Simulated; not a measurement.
## ¹¹⁹Sn Mössbauer parameters in Sn2P2SO12

Cell: a Materials Project structure (computed, not necessarily an observed phase), taken as it stands.

```cif
data_Sn2P2SO12
_symmetry_space_group_name_H-M 'Cc'
_symmetry_Int_Tables_number 9
_cell_length_a 15.1961
_cell_length_b 8.7438
_cell_length_c 9.0714
_cell_angle_alpha 90.000
_cell_angle_beta 123.653
_cell_angle_gamma 90.000
loop_
_atom_site_label
_atom_site_type_symbol
_atom_site_symmetry_multiplicity
_atom_site_Wyckoff_symbol
_atom_site_fract_x
_atom_site_fract_y
_atom_site_fract_z
Sn1 Sn 4 a 0.3957 0.2506 0.9377
Sn3 Sn 4 a 0.6022 0.7583 0.0624
P5 P 4 a 0.4988 0.9596 0.2490
P6 P 4 a 0.8550 0.8946 0.2503
S S 4 a 0.1454 0.8966 0.2505
O11 O 4 a 0.4267 0.0584 0.0836
O12 O 4 a 0.5547 0.3233 0.0912
O13 O 4 a 0.8578 0.8722 0.0838
O17 O 4 a 0.5732 0.9431 0.9138
O18 O 4 a 0.4516 0.6789 0.9163
O19 O 4 a 0.1433 0.1249 0.9105
O23 O 4 a 0.4257 0.1411 0.7749
O24 O 4 a 0.8537 0.9317 0.7745
O25 O 4 a 0.2395 0.1745 0.7706
O29 O 4 a 0.5738 0.8585 0.2286
O30 O 4 a 0.1471 0.0624 0.2273
O31 O 4 a 0.7558 0.8199 0.2250
```

One atom of each set is listed; the run and its k-mesh use a cell of 34 atoms with edges of 8.77, 8.77, 9.07 Å.

Computed with an electronic-structure code: DFT, r2SCAN, plane waves and PAW, scalar-relativistic, 500 eV cutoff, Γ-centred 3×3×3 k-points, Fermi–Dirac smearing 0.02 eV.

Isomer shifts (against SnO₂) follow from the electron density at the nucleus, δ = α(ρ − ρ₀), with α = 0.093 mm s⁻¹ a₀³ and ρ₀ = 183072.84 a₀⁻³ from a line fitted to 8 measured compounds at this level of theory (rms miss 0.14 mm/s). ΔE_Q = ½eQV_zz(1 + η²/3)^½ with Q = -0.132 b for the 23.9 keV state.

Question: What would the ¹¹⁹Sn spectrum's parameters be?

Answer: 

| site | atoms | first shell | ρ − ρ₀ (a₀⁻³) | δ (mm/s) | ΔE_Q (mm/s) | η |
| --- | --- | --- | --- | --- | --- | --- |
| Sn1 | 2 | 6 O at 2.01–2.11 Å | -4.1 | -0.38 | -1.22 | 0.09 |
| Sn3 | 2 | 6 O at 1.99–2.15 Å | -4.2 | -0.39 | 0.48 | 0.57 |

The shifts of Sn1, Sn3 are typical of Sn(IV) in an ionic setting.

At this cell the principal stresses reach 5 GPa in size with r2SCAN, which can matter for small gradients. The largest force is 0.4 eV/Å, so the atoms aren't at the calculated equilibrium and relaxing them would move these values. Without spin–orbit coupling (the program notes it for Sn) the gradients can shift by some per cent, and by up to a factor of two, as the program warns. With these PAW files V_zz is typically within 2 to 3 % of all-electron values, but misses above 10 % occur on Sn.

The run behind this (34 atoms in its input) took 5.2 min on one thread of Arm Neoverse V1. The command was `dft run input.yaml --threads 1 --pin off --max-ram 2560MiB --backend cpu --events-out ev --progress --plain --runs-dir out`. The host was shared, and the program was a development build.
